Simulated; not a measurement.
Task: Free-standing sheets of FGe, capped honeycomb (chair)-type layer and InSe, GaSe-type layer are relaxed with the unnamed program at the r²SCAN+D4 level (PAW), and their levels computed with HSE06. Aligned at the vacuum level, what band offsets and what type of junction result?

Result: FGe: VBM -7.61, CBM -6.71 eV; InSe: VBM -6.48, CBM -4.11 eV. Valence offset 1.13 eV (InSe higher), conduction offset 2.61 eV (FGe lower): type III (broken gap).

Mismatch of the primitive lattice constants: 4.169 against 4.020 Å, 3.7 %.

Natural alignment of Kohn–Sham levels: no interface dipole, strain or quasiparticle shift.

All cells were relaxed under the symmetry of their starts (and spin orders); stability against distortions was not tested throughout. Scalar-relativistic: spin–orbit coupling is off unless named, which matters more the heavier the elements. Constructed layers (a layer type filled with these elements): FGe, capped honeycomb (chair)-type layer.

Potentials: the later of the program's two PAW sets.
